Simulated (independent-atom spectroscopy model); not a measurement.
## Electron backscattering and penetration of LiZn₁₃

Material: LiZn₁₃, density 6.534 g/cm³ (from a DFT-relaxed cell). Monte Carlo simulation with 6000 electron tracks, free-atom Dirac elastic cross sections and the Joy-Luo stopping power; no straggling, secondaries or channelling.

Input settings:

```yaml
task: "sem"
elements: ["Li", "Zn"]
counts: [1, 13]
density: 6.534   # g/cm^3
beam_energy: [10, 25, 50]   # keV
tilt: 30   # deg
```

Beam tilt 30° from the normal.

```csv
beam (keV),backscatter coefficient,mean exit energy / beam energy,depth holding 99 % of tracks (nm),median deposition depth (nm),radius holding 90 % of exits (nm)
10,0.35,0.70,430,130,260
25,0.34,0.71,2000,590,1200
50,0.35,0.72,6200,1900,3800
```

Run: 2.3 s of CPU time on 1 thread of Intel(R) Xeon(R) Processor @ 2.60GHz (shared host), peak memory 0.87 GiB.
